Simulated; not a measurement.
A generated cell, in the space group of a known form (sites not compared), of TaAs: I4₁md (No. 109), tI8; a = b = 3.4288 Å, c = 11.5815 Å, α = β = γ = 90.00°; Ta 4a (0.000, 0.000, 0.749); As 4a (0.000, 0.000, 0.167). Computed with PBEsol (plane waves to 420 eV, PAW, scalar-relativistic). Element references, the lowest calculated here: As (R-3m), Ta (Im-3m).

Total energies (eV/atom, σ → 0; comparable only within this code, potentials and settings):

```
phase         E (eV/atom)
------------  -----------
TaAs (I4₁md)    -7310.375
As (R-3m)       -4813.025
Ta (Im-3m)      -9806.499
TaAs2 (C2/m)    -6478.044
```

Task: What is the formation energy of this I4₁md form of TaAs from the elements?

Result: E_f = -7310.375 − [1 × (-9806.499) + 1 × (-4813.025)] / 2 = -0.61 eV/atom (-1.2 eV per formula unit).

A lower structure of this composition may exist. A known form of TaAs has the same space group; whether the sites agree was not checked.

Static energies, no anion corrections, no zero-point energy. Values are rounded to 0.01 eV/atom. Not shown to be the ambient phase of their composition (a lower form may be missing, and a cell relaxed within its start's symmetry can be a saddle point): TaAs (I4₁md). Spin-orbit coupling is missing from these energies, which matters for elements this heavy. The compounds carry no spin polarisation.
